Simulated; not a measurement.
**RaTe in the rocksalt structure**

The computed numbers are results of PBE, scalar-relativistic (no spin polarisation) in a plane-wave PAW code at 600 eV, Γ-centred 6×6×6 mesh, 0.05 eV Gaussian smearing. The datasets are the program's generated set soft_2.

```
Ra Te
1.0
     0.00000    3.63430    3.63430
     3.63430    0.00000    3.63430
     3.63430    3.63430    0.00000
Ra Te
1 1
Direct
  0.50000 0.50000 0.50000
  0.00000 0.00000 0.00000
```

The cell came from substitution into a structure type; whether the compound takes it is for experiment to say.

The cell is relaxed to zero pressure at this level.

Elastic constants come from the stress of slightly strained cells with relaxed atoms, in GPa, Voigt order xx, yy, zz, yz, xz, xy in the Cartesian frame of the vectors above.

```
62.1  8.9  8.9  0.0  0.0  0.0
 8.9 62.1  8.9  0.0  0.0  0.0
 8.9  8.9 62.1  0.0  0.0  0.0
 0.0  0.0  0.0 10.0  0.0  0.0
 0.0  0.0  0.0  0.0 10.0  0.0
 0.0  0.0  0.0  0.0  0.0 10.0
```

Task: Work out the Voigt, Reuss and Hill moduli.

Result: Voigt: K = (C11 + C22 + C33 + 2(C12 + C13 + C23))/9 = 27 GPa, G = (C11 + C22 + C33 − C12 − C13 − C23 + 3(C44 + C55 + C66))/15 = 16.6 GPa. Reuss, from the compliances S = C⁻¹: K = 27 GPa, G = 13.3 GPa. Hill means: K = 27 GPa, G = 15.0 GPa.

Task: And Young's modulus, Poisson's ratio, Pugh's ratio and the anisotropy?

Result: E = 9KG/(3K + G) = 38 GPa, ν = (3K − 2G)/(6K + 2G) = 0.26, K/G = 1.78 (over the 1.75 that Pugh's rule, made for metals, takes as the line between brittle and ductile), universal anisotropy index 5G_V/G_R + K_V/K_R − 6 = 1.2. The eigenvalues of C are 10.0, 10.0, 10.0, 53, 53, 80 GPa, all positive.

Task: What sound velocities and Debye temperature follow for a polycrystal?

Result: With a density of 6.116 g/cm³ (mean mass 176.8 u, 48.00 Å³/atom), K = 26.61 and G = 14.95 GPa from the unrounded constants, v_l = √((K + 4G/3)/ρ) = 2760 m/s and v_t = √(G/ρ) = 1560 m/s. The mean [(1/v_l³ + 2/v_t³)/3]^(−1/3) is 1740 m/s, and θ_D = (ħ/k_B)(6π²/V)^(1/3) v_m ≈ 142 K, with V the volume an atom. This is the low-temperature, elastic estimate.

For a cubic crystal three numbers say it all: C11 = 62.1, C12 = 8.9, C44 = 10.0 GPa. K = (C11 + 2C12)/3 = 26.6 GPa. The two shear moduli are C44 and C′ = (C11 − C12)/2 = 26.6 GPa, so Zener's ratio C44/C′ is 0.37: the crystal is stiffest along ⟨100⟩ and softest along ⟨111⟩. The Cauchy pressure C12 − C44 is -1.1 GPa; pair forces would make it zero if every atom sat on a centre of inversion, as here.

The equation of state, an independent route, gives B0 = 27 GPa, against 27 GPa here.

It ran for 30 s on 2 threads of Arm Neoverse N1, with other jobs on the host, peak memory 0.66 GiB.

No spin–orbit coupling, a notable omission for heavy elements.
